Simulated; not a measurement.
One crystal and one scan (scan of one atom of the cell) at two levels, PBE (plane waves to 420 eV, PAW, scalar-relativistic) and r2SCAN (plane waves to 500 eV, PAW, scalar-relativistic), each from its own relaxed cell and on its own mesh. The cell shown is that of PBE.

Relaxed Mg₂Ge (anti-fluorite):

```xyz
3
Lattice="0.0000 3.2106 3.2106 3.2106 0.0000 3.2106 3.2106 3.2106 0.0000" Properties=species:S:1:pos:R:3 pbc="T T T"
Ge     0.0000     0.0000     0.0000
Mg     1.6053     1.6053     1.6053
Mg     4.8159     4.8159     4.8159
```

In this cell atom 3 (Mg, nearest neighbour Ge at 2.780 Å; its periodic images, 4.5 Å or more away, move with it) is moved by s along Cartesian z, unit vector (0.000, 0.000, 1.000); all other atoms and the cell stay fixed.

E stands for the smeared free energy. Mg2Ge was relaxed with its symmetry unable to fall. As the smearing reaches across the gap at some points, energies and forces of such displacements shift with the k mesh and the smearing. Percentages come from the unrounded values.

Results of PBE:

| Item | Result |
|---|---|
| Lattice constant a (Å) | 6.421 |
| Force constant k = d²E/ds² at s = 0 (finite differences) (eV/Å²) | 3.90 |
| Shape of the curve | a single well with its minimum at or next to zero displacement |

### Question
What does r2SCAN give for the same quantities?

### Answer
| quantity | r2SCAN | PBE − r2SCAN |
|---|---|---|
| Lattice constant a (Å) | 6.367 | +0.054 (+0.8 %) |
| Force constant k = d²E/ds² at s = 0 (finite differences) (eV/Å²) | 4.36 | -0.46 (-11 %) |

PBE gives the higher value for: lattice constant a. PBE gives the lower value for: force constant k = d²E/ds² at s = 0. Both give the same shape of the curve: a single well with its minimum at or next to zero displacement.

(A displaced cell: forces are minus the slopes of the energy, force constants its curvatures, and phonons follow from these.)
